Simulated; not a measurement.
ScCuO₂:
```yaml
crystal:
  lattice:
    - [1.58368, 0.91434, 5.58561]
    - [-1.58368, 0.91434, 5.58561]
    - [0.00000, -1.82868, 5.58561]
  atoms:
    - { symbol: Sc, position: [0.50000, 0.50000, 0.50000] }
    - { symbol: Cu, position: [0.00000, 0.00000, 0.00000] }
    - { symbol: O, position: [0.89328, 0.89328, 0.89328] }
    - { symbol: O, position: [0.10672, 0.10672, 0.10672] }
```

Relaxed with LDA. Special points in fractions of this cell's reciprocal vectors: Γ (0.000, 0.000, 0.000); T (0.500, 0.500, 0.500); H2 (0.815, 0.185, 0.500); H0 (0.500, -0.185, 0.185); L (0.500, 0.000, 0.000); S0 (0.342, -0.342, 0.000); S2 (0.658, 0.000, 0.342); F (0.500, 0.000, 0.500).

Task: List the band energies nearest the valence-band maximum at these points for plane-wave PAW LDA.

Result: In eV from the valence-band maximum; about four levels below and three above (degenerate sets whole), none deeper than 8.9 eV; points with the same levels are listed once.

```tsv
k	below	above
Γ	-1.39 -1.39 -0.97 -0.97	2.76 3.50 3.50
T	-1.38 -1.38 -0.21 -0.21	3.47 3.47 3.98
H2	-1.25 -0.84 -0.59 -0.07	3.25 4.13 4.34
L	-0.91 -0.59 -0.49 0.00	2.18 3.81 4.73
S0	-1.27 -0.85 -0.57 -0.06	3.22 4.18 4.31
F	-1.04 -0.91 -0.78 -0.15	3.17 3.51 4.27
```

Space group R-3m. The workflow started from a Materials Project entry (that database holds measured and hypothetical structures alike); the Crystallography Open Database files this formula in space group No. 166, but the cells were not matched. Whether it is the stable phase at ambient conditions was not checked. The cell was relaxed with LDA under the symmetry of its start; its stability against distortions is not shown here. No spin polarisation was allowed. No Hubbard U is applied.

Potentials: the later of the program's two PAW sets.
